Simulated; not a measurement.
LiTiSe2:
```
LiTiSe2
1.0
    3.55412     0.00000     0.00000
   -1.77706     3.07796     0.00000
    0.00000     0.00000     6.33533
Se Ti Li
2 1 1
Direct
  0.66667   0.33333   0.75414
  0.33333   0.66667   0.24586
  0.00000   0.00000   0.00000
  0.00000   0.00000   0.50000
```

This is the PBE+D3(BJ)-relaxed structure.

Task: All from PBE+D3(BJ) (plane waves, PAW), unless another level is named. Predict the electronic character.

Result: metallic (no gap).

Task: And the density of states at the Fermi level?

Result: 0.63 states/eV per atom (mean over ±0.08 eV).

Task: And the formation energy from the elements (no fitted shifts)?

Result: -1.28 eV/atom.

Task: What about the gap with spin–orbit coupling?

Result: none (metallic).

Space group P-3m1. A made-up cell: these elements were put on the sites of a structure type; the Crystallography Open Database copy checked does not list it. Its standing as an ambient phase is unchecked. The PBE+D3(BJ) relaxation kept the symmetry of its start; of distortions, only those at the zone centre were tested. The run is not spin-polarised. With an odd number of electrons in the cell and no spin polarisation, the count alone makes it a metal. The references are the lowest solids computed at this level, not always the standard phases. Scalar-relativistic: spin–orbit coupling is off unless named, which matters more the heavier the elements.

Potentials: the later of the program's two PAW sets.
